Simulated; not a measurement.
Input and command of a calculation (plane waves; scalar-relativistic PAW potentials unless the input names others):

```yaml
crystal:
  lattice:
    - [0.0, 0.0531865312, -5.3288106001]
    - [-5.243033328, -3.2515336852, 0.0317948999]
    - [0.0, 6.5030673705, -0.0635897999]
  atoms:
    - { symbol: Sb, position: [0.462968675, 0.3231873164, 0.2986337364] }
    - { symbol: Ga, position: [0.5088229189, 0.6666666667, 0.0426956532] }
    - { symbol: Sb, position: [0.462968675, 0.0101460169, 0.6421130866] }
    - { symbol: Sb, position: [0.0362288885, 0.6666666667, 0.7677857409] }
    - { symbol: Ga, position: [-0.0104209178, 0.0110688981, 0.3212925192] }
    - { symbol: Ga, position: [-0.0104209178, 0.3222644352, -0.0231097123] }
    - { symbol: "N", position: [0.1282520155, 0.1404190646, 0.1189076601] }
    - { symbol: "N", position: [0.1350202674, 0.6666666667, 0.0920679763] }
    - { symbol: "N", position: [0.1282520155, 0.1929142687, 0.6451552621] }
    - { symbol: "N", position: [0.6688576225, 0.6666666667, 0.7808436205] }
    - { symbol: "N", position: [0.6197353786, 0.0082642348, 0.3276060126] }
    - { symbol: "N", position: [0.6197353786, 0.3250690986, -0.0139915555] }
basis:
  ecutwfc: "800 eV"
kpoints:
  mp_grid: { grid: [6, 6, 6] }
hamiltonian:
  xc: pbe
scf:
  occupations: { method: gaussian, width: 0.02 }
  initial_density: { chi_scale: 0.1 }
output:
  forces: true
  eigenvalues: true
  stress: true
```

```bash
dft run input.yaml --threads 2 --pin off --max-ram 5120MiB --backend cpu --events-out ev --progress --plain --runs-dir out
```

Abridged log:
```
Pseudopotentials: kind: paw
Pseudopotential: Sb, paw, valence charge 15, recommended cutoff 420 eV (normal)
Pseudopotential: Ga, paw, valence charge 13, recommended cutoff 420 eV (normal)
Pseudopotential: N, paw, valence charge 5, recommended cutoff 420 eV (normal)
Functional definition: PBE
Crystal: 12 atoms, lattice volume = 181.672 Å³
Basis set: ecut = 800 eV, 9325 PW (Γ), exchange–correlation on 100×120×120 points (8 copies of the dense FFT grid, shifted against one another)
Bands: 69, of which v1, the nominal top of the filled ones, is band 57 counted from 1 (56 counted from 0)
Symmetry: 2 space group operations
Space group: Cm (ITA 8), of the structure as read, at distance tolerance 5.7e-5 Å
k-points: 68 of 216 (time reversal used)
Initial density: superposition of atomic densities (chi_scale 0.1, normalization cell, long waves kept (reshape's long-wave potential 0.06 eV rms))
Initial wavefunctions: pseudopotential atomic-orbital guess
Functional: x = pbe(κ = 0.804, μ = 0.21951497), c = pbe(β = 0.06672455)
SCF iter   1: F=—  HF=-33108.657407 eV  |F-HF|=—  |Δ(HF+E_count)|=         —  Δρ=8.89e-2  dr2=1.80e1  ethr=3.10e-3  ⟨swp⟩=6.3  Hψ=19508  notcnv=0  defer=41
SCF iter   2: F=—  HF=-33105.029151 eV  |F-HF|=—  |Δ(HF+E_count)|=    3.63e0  Δρ=3.75e-2  dr2=3.35e0  ethr=3.10e-3  ⟨swp⟩=3.4  Hψ=9015  notcnv=0  defer=402
SCF iter   3: F=—  HF=-33104.281152 eV  |F-HF|=—  |Δ(HF+E_count)|=   7.48e-1  Δρ=9.23e-3  dr2=1.28e-1  ethr=2.94e-3  ⟨swp⟩=3.1  Hψ=6249  notcnv=0  defer=402
SCF iter   4: F=—  HF=-33104.279124 eV  |F-HF|=—  |Δ(HF+E_count)|=   2.03e-3  Δρ=4.24e-3  dr2=2.23e-2  ethr=1.12e-4  ⟨swp⟩=4.2  Hψ=9447  notcnv=0  defer=369
SCF iter   5: F=—  HF=-33104.256055 eV  |F-HF|=—  |Δ(HF+E_count)|=   2.31e-2  Δρ=1.28e-3  dr2=2.79e-3  ethr=1.96e-5  ⟨swp⟩=3.2  Hψ=8166  notcnv=0  defer=165
automatic band count: iteration 5 solves 66 bands in place of 69: the levels show a gap, and the empty bands left out lie too high to hold charge; the band table lists the bands solved (type scf.n_extra_bands for more)
SCF iter   6: F=—  HF=-33104.258309 eV  |F-HF|=—  |Δ(HF+E_count)|=   2.25e-3  Δρ=3.86e-4  dr2=2.61e-4  ethr=2.45e-6  ⟨swp⟩=2.0  Hψ=7626  notcnv=0  defer=165
SCF iter   7: F=—  HF=-33104.258379 eV  |F-HF|=—  |Δ(HF+E_count)|=   7.00e-5  Δρ=8.99e-5  dr2=1.78e-5  ethr=2.29e-7  ⟨swp⟩=3.0  Hψ=9489  notcnv=0  defer=165
SCF iter   8: F=—  HF=-33104.258397 eV  |F-HF|=—  |Δ(HF+E_count)|=   1.78e-5  Δρ=5.70e-5  dr2=4.19e-6  ethr=1.56e-8  ⟨swp⟩=3.0  Hψ=7883  notcnv=0  defer=165
SCF iter   9: F=—  HF=-33104.258396 eV  |F-HF|=—  |Δ(HF+E_count)|=   9.58e-7  Δρ=2.12e-5  dr2=8.59e-7  ethr=3.67e-9  ⟨swp⟩=3.0  Hψ=7974  notcnv=0  defer=165
SCF iter  10: F=-33104.258397 eV  HF=-33104.258397 eV  |F-HF|=7.40e-8  |Δ(HF+E_count)|=   9.18e-7  Δρ=5.33e-6  dr2=7.35e-8  ethr=8.77e-11  ⟨swp⟩=12.6  Hψ=28455  notcnv=0
SCF 1 converged in 10 iterations: F = -33104.258397 eV  dr2 = 7.35e-8
SCF converged after 10 iterations
Free energy (F): -33104.258397 eV
Harris-Foulkes:  -33104.258397 eV  (|F-HF|=7.40e-8)
Internal energy: -33104.258397 eV  (E = F + TS)
E sigma→0 (E₀):  -33104.258397 eV
Fermi energy:    10.522415 eV
--- Forces (eV/Å), atoms counted from 1 ---
  atom   1  Sb    -0.00659664    -0.00328194    -0.00227005
  atom   2  Ga     0.00000000    -0.00218442    -0.00176670
  atom   3  Sb     0.00659664    -0.00328194    -0.00227005
  atom   4  Sb     0.00000000     0.00773818    -0.00044235
  atom   5  Ga     0.00248391    -0.00161452     0.00088188
  atom   6  Ga    -0.00248391    -0.00161452     0.00088188
  atom   7  N     -0.00252739     0.00135627     0.00157726
  atom   8  N      0.00000000    -0.00694032     0.00288982
  atom   9  N      0.00252739     0.00135627     0.00157726
  atom  10  N      0.00000000    -0.00038137    -0.00376851
  atom  11  N      0.00093703     0.00442899     0.00135818
  atom  12  N     -0.00093703     0.00442899     0.00135818
--- Stress (GPa, compression-positive) ---
       -0.015448       0.000000       0.000000
        0.000000      -0.033977       0.003165
        0.000000       0.003165      -0.052731
  P = ⅓ Tr σ = -0.0341 GPa (-0.341 kbar)
```

Apart from outputs, empty bands and the relaxation, which only the reference makes, the input differs from a reference run on usual settings in scf.initial_density.chi_scale: not typed → 0.1; basis.ecutwfc: 420 → "800 eV". The reference, at the same geometry, ended its own course with pressure -0.02 GPa, largest force 0.008 eV/Å, gap on the mesh 0.88 eV. This run converged in 10 SCF iterations with an energy at zero smearing 3.74 meV/atom below the reference's, pressure -0.03 GPa, largest force 0.008 eV/Å, gap on the mesh 0.88 eV.

It took 60 s on 2 threads of Intel(R) Xeon(R) 6975P-C (Granite Rapids) (shared host), peak memory 1.8 GiB.